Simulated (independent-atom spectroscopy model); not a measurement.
Computed as the mass-weighted sum of elemental attenuation coefficients from the Elam tables. Densities come from database cells, mostly DFT-relaxed, and some compounds are hypothetical. Photon energy 30 keV.

Q: Which material comes closest to a target of 23 for μ/ρ (cm²/g)?
A. ThAlPd (9.461 g/cm³)
B. ThB₂Pt₂C (13.474 g/cm³)
C. ThGa₄Co (8.94 g/cm³)
D. Nd₂ThS₅ (5.98 g/cm³)
E. ThAl₂₀V₂ (3.846 g/cm³)

A: C. The values are ThAl₂₀V₂ 11.69; Nd₂ThS₅ 19.04; ThGa₄Co 23.04; ThB₂Pt₂C 29.50; ThAlPd 34.89.
